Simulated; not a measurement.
**HF2 single point**

The input, for the program (plane waves, PAW):

```yaml
crystal:
  lattice:
    - [4.661134, 0.010047, -0.048409]
    - [0.010047, 4.618699, -0.071852]
    - [-0.027591, -0.040953, 2.552979]
  atoms:
    - { symbol: H, position: [0.001232, 0.005534, 0.986749] }
    - { symbol: H, position: [0.507735, 0.502423, 0.521469] }
    - { symbol: F, position: [0.288974, 0.303219, 0.997988] }
    - { symbol: F, position: [0.201016, 0.791917, 0.495096] }
    - { symbol: F, position: [0.688011, 0.693654, 0.009941] }
    - { symbol: F, position: [0.810456, 0.22631, 0.50401] }
kpoints:
  mp_grid: { grid: [4, 4, 7], shift: [0.5, 0.0, 0.0] }
magnetization:
  spin_polarized: false
scf:
  occupations: { method: fermi_dirac }
  lower_state_search: "off"
  max_iter: 200
hamiltonian:
  pseudopotentials: { kind: paw }
  xc: r2scan
total_charge: -2
basis:
  ecutwfc: 500
  fft_grid_basis: typed
output:
  forces: true
  stress: true
  eigenvalues: true
  bader: true
  populations: true
  elf: true
  write_potential: true
  volumetric_format: npy
  dos:
    e_range: [-12, 8]
    de: 0.05
    projected: { site_lists: { F: [F], H: [H] } }
checkpoint:
  read: saved_state
```

The saved state is an earlier solution for the same cell, perhaps on another mesh. 

Excerpt of what it printed:

```
Free energy (F): -3261.4636 eV
Harris-Foulkes:  -3261.4636 eV  (|F-HF|=1.92e-9)
Internal energy: -3261.4635 eV  (E = F + TS)
E sigma→0 (E₀):  -3261.4635 eV
Entropy (-TS):    0.0000 eV (-0.000 meV/atom)
Fermi energy:    0.4148 eV
--- Per-component energies (eV) ---
  E_band       = -248.8889
  E_kinetic    = 864.9322
  E_local      = -2348.5632  (includes V_loc(G=0)·N_el)
  E_nonlocal   = 296.6798
  E_hartree    = 842.8906
  E_xc         = -344.9725
  E_vxc        = -505.3636  (∫ρ·V_xc dr)
  E_paw        = -813.5282  (= ΣΔE_a)
  E_vpaw       = -279.1527  (= ΣTr[D̂ρ^β])
  E_aug_tail   = 0.0038  (compensation charges beyond the density's cutoff)
  E_vtau       = 36.7957  (kinetic-family band-sum trace: ∫τ·v_τ [+ j·A + Jᵃ·Aᵃ] dr)
  E_ewald      = -1758.7805
  E_core_change = -0.1256  (= ΣΔE_core)
  E_smearing   =  0.0000  (= −TS)
  E_deformation_potential = -15.4046  (in the stress; not in F)
--- Forces (eV/Å), atoms counted from 1 ---
  atom   1  H      0.4777     0.3370    -0.2545
  atom   2  H      0.3374     0.2931     0.4349
  atom   3  F      0.9776     0.2927     0.1002
  atom   4  F     -1.2095     1.2068     0.1953
  atom   5  F     -0.9563    -0.6633    -0.5260
  atom   6  F      0.3730    -1.4663     0.0500
--- Stress (GPa, compression-positive) ---
      -12.6098       0.0412      -0.4847
        0.0412     -13.0690      -0.3264
       -0.4847      -0.3264      -9.1335
  P = ⅓ Tr σ = -11.6041 GPa (-116.041 kbar)
--- Löwdin populations: 6 sites ---
  site symbol       q [e]
     0      H      0.6495
     1      H      0.6298
     2      F      7.6659
     3      F      7.6515
     4      F      7.6392
     5      F      7.6468
  spilling = 0.0037 (of n_electrons = 32.0000)
--- Bader charges: 6 sites ---
  site symbol  charge [e]  shift [e]
     0      H      0.5373     0.0003
     1      H      0.5658     0.0004
     2      F     -0.7839     0.0000
     3      F     -0.7735     0.0002
     4      F     -0.7723     0.0003
     5      F     -0.7735     0.0002
```

Origin: a cell with some sites substituted, so it need not be a known compound. Caveats: atoms or cell far from equilibrium; charged cell with a uniform background.

Time and hardware: the run behind this (6 atoms in its input) took 41 s (wall time) on 2 threads (processor not recorded). The program was a development build.
